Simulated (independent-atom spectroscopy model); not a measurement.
**LaCd₂Pd: ion backscattering**

Material: LaCd₂Pd, density 8.386 g/cm³ (from a DFT-relaxed cell). Simulated ion backscattering from a thin film (Rutherford cross sections with L'Ecuyer screening, mean atomic weights, no energy loss or resonances); ideal resolution, and atoms about as light as the ion give no peak.

Conditions: 2 MeV ⁴He ions, scattering angle 150°.

```
energy (keV)  assignment  relative intensity  kinematic factor  cross section (b/sr)
        1738          Pd                45.9            0.8690                  3.12
        1751          Cd               100.0            0.8755                  3.39
        1796          La                70.4            0.8980                  4.78
```
